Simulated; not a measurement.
Input:

Input:
```yaml
crystal:
  lattice:
    - [-5.1017330142, 5.1017330142, 2.5581065845]
    - [5.1017330142, -5.1017330142, 2.5581065845]
    - [5.1017330142, 5.1017330142, -2.5581065845]
  atoms:
    - { symbol: Nb, position: [0.1673322025, 0.1802956153, 0.8231278912] }
    - { symbol: Nb, position: [0.8197043847, 0.6428322759, 0.9870365872] }
    - { symbol: Nb, position: [0.3571677241, 0.3442043113, 0.1768721088] }
    - { symbol: Nb, position: [0.6557956887, 0.8326677975, 0.0129634128] }
    - { symbol: Nb, position: [0.5035233936, 0.1586680801, 0.6329343976] }
    - { symbol: Nb, position: [0.8413319199, 0.4742663176, 0.3448553136] }
    - { symbol: Nb, position: [0.5257336824, 0.870588996, 0.3670656024] }
    - { symbol: Nb, position: [0.129411004, 0.4964766064, 0.6551446864] }
    - { symbol: Nb, position: [0.528011351, 0.5482258612, 0.5872493287] }
    - { symbol: Nb, position: [0.4517741388, 0.0390234675, 0.9797854898] }
    - { symbol: Nb, position: [0.9609765325, 0.9407620223, 0.4127506713] }
    - { symbol: Nb, position: [0.0592379777, 0.471988649, 0.0202145102] }
    - { symbol: Si, position: [0.9943617066, 0.7254367322, 0.6866197703] }
    - { symbol: Si, position: [0.2745632678, 0.9611830382, 0.2689249744] }
    - { symbol: Si, position: [0.0388169618, 0.3077419362, 0.3133802297] }
    - { symbol: Si, position: [0.6922580638, 0.0056382934, 0.7310750256] }
kpoints:
  mp_grid: { grid: [9, 9, 9] }
basis: { xc_grid: 2 }
hamiltonian:
  xc: pbesol
  pseudopotentials: { kind: paw }
scf:
  occupations: { method: gaussian, width: 0.05 }
relax:
  f_tol: 0.002
  max_steps: 60
  cell: { stress_tol: 0.015 }
output: { eigenvalues: true }
```

Output (shortened):

```
Pseudopotential: Nb, paw, valence charge 13
Pseudopotential: Si, paw, valence charge 4
Functional definition: PBEsol
Crystal: 16 atoms, lattice volume = 266.326 Å³
Basis set: ecut = 420 eV, 5209 PW (Γ), exchange–correlation on 108×108×108 points (8 copies of the dense FFT grid, shifted against one another)
Bands: 104, of which v1, the nominal top of the filled ones, is band 86 counted from 1 (85 counted from 0)
Symmetry: 4 space group operations
Space group: I-4 (ITA 82), of the structure as read, at distance tolerance 6.4e-5 Å
k-points: 105 of 729 (time reversal used)
SCF 1 converged in 6 iterations: F = -56438.376651 eV  dr2 = 6.83e-8
relax step   1: F+E_penalty+E_count = -56438.37665107 eV  Δ(F+E_penalty+E_count) = +0.000e0 eV  max|allowed force component| = 1.503e-2 eV/Å  Δτ_max = 0.0000 Å  P = -0.036 GPa  Ω = 266.326 Å³  (6 SCF iters, dr2 threshold 1.00e-7 eV, accepted)
Crystal: 16 atoms, lattice volume = 266.208 Å³
Basis set: ecut = 420 eV, 5201 PW (Γ), exchange–correlation on 108×108×108 points (8 copies of the dense FFT grid, shifted against one another)
SCF 2 converged in 6 iterations: F = -56438.376660 eV  dr2 = 5.20e-10
relax step   2: F+E_penalty+E_count = -56438.37665974 eV  Δ(F+E_penalty+E_count) = -8.679e-6 eV  max|allowed force component| = 1.735e-2 eV/Å  Δτ_max = 0.0040 Å  P = +0.045 GPa  Ω = 266.208 Å³  energy of the carried Pulay correction = +1.879e-5 eV  (6 SCF …
Crystal: 16 atoms, lattice volume = 266.273 Å³
SCF 3 converged in 7 iterations: F = -56438.376849 eV  dr2 = 3.81e-12
relax step   3: F+E_penalty+E_count = -56438.37684890 eV  Δ(F+E_penalty+E_count) = -1.978e-4 eV  max|allowed force component| = 4.490e-3 eV/Å  Δτ_max = 0.0020 Å  P = -0.002 GPa  Ω = 266.273 Å³  energy of the carried Pulay correction = +8.424e-6 eV  (7 SCF iters, accepted)
Crystal: 16 atoms, lattice volume = 266.275 Å³
SCF 4 converged in 6 iterations: F = -56438.376867 eV  dr2 = 7.93e-11
relax step   4: F+E_penalty+E_count = -56438.37686678 eV  Δ(F+E_penalty+E_count) = -1.788e-5 eV  max|allowed force component| = 1.146e-2 eV/Å  Δτ_max = 0.0050 Å  P = -0.017 GPa  Ω = 266.275 Å³  energy of the carried Pulay correction = +8.157e-6 eV  (6 SCF …
Crystal: 16 atoms, lattice volume = 266.225 Å³
SCF 5 converged in 6 iterations: F = -56438.376975 eV  dr2 = 3.28e-11
relax step   5: F+E_penalty+E_count = -56438.37697513 eV  Δ(F+E_penalty+E_count) = -1.084e-4 eV  max|allowed force component| = 4.340e-3 eV/Å  Δτ_max = 0.0025 Å  P = +0.007 GPa  Ω = 266.225 Å³  energy of the carried Pulay correction = +1.618e-5 eV  (6 SCF …
Crystal: 16 atoms, lattice volume = 266.220 Å³
SCF 6 converged in 6 iterations: F = -56438.377003 eV  dr2 = 2.19e-11
relax step   6: F+E_penalty+E_count = -56438.37700328 eV  Δ(F+E_penalty+E_count) = -2.814e-5 eV  max|allowed force component| = 4.349e-3 eV/Å  Δτ_max = 0.0021 Å  P = -0.001 GPa  Ω = 266.220 Å³  energy of the carried Pulay correction = +1.693e-5 eV  (6 SCF …
Crystal: 16 atoms, lattice volume = 266.214 Å³
SCF 7 converged in 6 iterations: F = -56438.377018 eV  dr2 = 2.59e-11
relax step   7: F+E_penalty+E_count = -56438.37701812 eV  Δ(F+E_penalty+E_count) = -1.484e-5 eV  max|allowed force component| = 8.121e-4 eV/Å  Δτ_max = 0.0016 Å  P = -0.005 GPa  Ω = 266.214 Å³  energy of the carried Pulay correction = +1.794e-5 eV  (6 SCF …
Crystal: 16 atoms, lattice volume = 266.214 Å³
SCF 8 converged in 9 iterations: F = -56438.376999 eV  dr2 = 6.13e-15
relax step   8: F+E_penalty+E_count = -56438.37699876 eV  Δ(F+E_penalty+E_count) = +1.936e-5 eV  max|allowed force component| = 8.125e-4 eV/Å  Δτ_max = 0.0000 Å  P = -0.005 GPa  Ω = 266.214 Å³  stress off target by 7.67e-3 GPa  SCF on the basis re-selected at …
SCF converged after 9 iterations
Stability not checked: this state was not tested for a lower state beside it, because too few of the mixer's solves of this state at the end of the SCF gave a …
Free energy (F): -56438.376999 eV
Harris-Foulkes:  -56438.376999 eV  (|F-HF|=0.00e0)
Internal energy: -56438.363331 eV  (E = F + TS)
E sigma→0 (E₀):  -56438.370165 eV
Entropy (-TS):   -0.013668 eV (-0.854 meV/atom)
Fermi energy:    16.705111 eV
--- Per-component energies (eV) ---
  E_band       = -848.904284
  E_kinetic    = 4912.317573
  E_local      = -9176.585986  (includes V_loc(G=0)·N_el)
  E_nonlocal   = 1556.307019
  E_hartree    = 2961.048113
  E_xc         = -2322.129596
  E_vxc        = -2749.784188  (∫ρ·V_xc dr)
  E_paw        = -38207.577442  (= ΣΔE_a)
  E_vpaw       = -1313.255013  (= ΣTr[D̂ρ^β])
  E_aug_tail   = 0.000088  (compensation charges beyond the density's cutoff)
  E_ewald      = -16164.133850
  E_core_change = 2.390750  (= ΣΔE_core)
  E_smearing   = -0.013668  (= −TS)
  E_closure    =  0.000000  (closes the sum)
  Σ components = -56438.376999   (vs F -56438.376999, Δ=0.00e0)
--- Forces (eV/Å), atoms counted from 1 ---
  atom   1  Nb     0.00053133    -0.00056064     0.00038204
  atom   2  Nb    -0.00056064    -0.00053133    -0.00038204
  atom   3  Nb    -0.00053133     0.00056064     0.00038204
  atom   4  Nb     0.00056064     0.00053133    -0.00038204
  atom   5  Nb     0.00038759    -0.00054969    -0.00002435
  atom   6  Nb    -0.00054969    -0.00038759     0.00002435
  atom   7  Nb    -0.00038759     0.00054969    -0.00002435
  atom   8  Nb     0.00054969     0.00038759     0.00002435
  atom   9  Nb    -0.00044049    -0.00009355    -0.00045095
  atom  10  Nb    -0.00009355     0.00044049     0.00045095
  atom  11  Nb     0.00044049     0.00009355    -0.00045095
  atom  12  Nb     0.00009355    -0.00044049     0.00045095
  atom  13  Si    -0.00002875     0.00081247     0.00003470
  atom  14  Si     0.00081247     0.00002875    -0.00003470
  atom  15  Si     0.00002875    -0.00081247     0.00003470
  atom  16  Si    -0.00081247    -0.00002875    -0.00003470
  max |Σ_I F_I| component: 1.96e-17 eV/Å
--- Stress (GPa, compression-positive) ---
       -0.003503       0.000000       0.000000
        0.000000      -0.003503       0.000000
        0.000000       0.000000      -0.007674
  P = ⅓ Tr σ = -0.0049 GPa (-0.049 kbar)
--- Band table (eV; the first three rows and the last of 105) ---
  k-point 0: bands = ["-37.8528", "-37.7736", "-37.7407", "-37.7356", "-37.7356", "-37.7328", "-37.6778", "-37.6512", "-37.6512", "-37.6255", "-37.4949", "-37.4949", "-14.4634", "-14.3492", "-14.3492", "-14.2825", "-14.2759", "-14.1955", "-14.1955", …
  k-point 1: bands = ["-37.8509", "-37.7764", "-37.7428", "-37.7408", "-37.7333", "-37.7254", "-37.6798", "-37.6514", "-37.6508", "-37.6256", "-37.4949", "-37.4942", "-14.4634", "-14.3524", "-14.3466", "-14.2858", "-14.2794", "-14.2099", "-14.2008", …
  k-point 2: bands = ["-37.8454", "-37.7850", "-37.7457", "-37.7422", "-37.7299", "-37.7176", "-37.6850", "-37.6519", "-37.6502", "-37.6259", "-37.4949", "-37.4925", "-14.4638", "-14.3601", "-14.3392", "-14.3040", "-14.2722", "-14.2388", "-14.2127", …
  k-point 104: bands = ["-37.8039", "-37.7983", "-37.7813", "-37.7653", "-37.7019", "-37.7005", "-37.6999", "-37.6614", "-37.6449", "-37.6302", "-37.4894", "-37.4894", "-14.4678", "-14.4018", "-14.3673", "-14.3310", "-14.3052", "-14.2800", "-14.1484", …
--- Relaxed structure (7 steps of the walk, 6 accepted, 1 SCFs on fresh bases) ---
  F+E_penalty+E_count = -56438.37699876 eV   max|allowed force component| = 8.125e-4 eV/Å   (the final SCF, on the basis selected at the relaxed cell)
  cell:  # Å, volume = 266.2137 Å³
    - [-5.101062987930733, 5.101062987930733, 2.557697025356615]
    - [5.101062987930733, -5.101062987930733, 2.557697025356615]
    - [5.101062987930733, 5.101062987930733, -2.557697025356615]
  atoms:
    - { symbol: Nb, position: [0.16783349880448772, 0.18002719454339605, 0.8235042050324659] }
    - { symbol: Nb, position: [0.8199728054566038, 0.6434770104890699, 0.9878063042610916] }
    - { symbol: Nb, position: [0.3565229895109301, 0.3443292937720217, 0.17649579496753395] }
    - { symbol: Nb, position: [0.6556707062279784, 0.8321665011955124, 0.01219369573890848] }
    - { symbol: Nb, position: [0.5039921414943866, 0.15848613018451316, 0.6337211798086042] }
    - { symbol: Nb, position: [0.8415138698154866, 0.4752350496240909, 0.3455060113098736] }
    - { symbol: Nb, position: [0.5247649503759091, 0.8702709616857827, 0.3662788201913958] }
    - { symbol: Nb, position: [0.1297290383142175, 0.4960078585056134, 0.6544939886901265] }
    - { symbol: Nb, position: [0.5276504586357297, 0.5469168562508567, 0.5865314986694379] }
    - { symbol: Nb, position: [0.4530831437491434, 0.03961464241858115, 0.9807336023848733] }
    - { symbol: Nb, position: [0.9603853575814189, 0.941118959966292, 0.4134685013305621] }
    - { symbol: Nb, position: [0.058881040033707976, 0.4723495413642702, 0.0192663976151268] }
    - { symbol: Si, position: [0.9947071252978357, 0.7247914132463618, 0.6877640568760534] }
    - { symbol: Si, position: [0.27520858675363835, 0.9629726436296917, 0.26991571205147397] }
    - { symbol: Si, position: [0.0370273563703082, 0.3069430684217822, 0.3122359431239467] }
    - { symbol: Si, position: [0.6930569315782178, 0.005292874702164458, 0.730084287948526] }
```

Cost: around 28 core-minutes (rough) on shared cores.

The workflow started from a Materials Project entry (that database holds measured and hypothetical structures alike); the Crystallography Open Database copy checked does not list it. COD files the formula under space group No. 86, 221. Whether it is the stable phase at ambient conditions was not checked. Symmetry was held in the PBEsol relaxation; its stability against distortions is not shown here. No spin polarisation was allowed. Scalar-relativistic: spin–orbit coupling is off unless named, which matters more the heavier the elements.

Potentials: the later of the program's two PAW sets.

The program is a plane-wave DFT code.
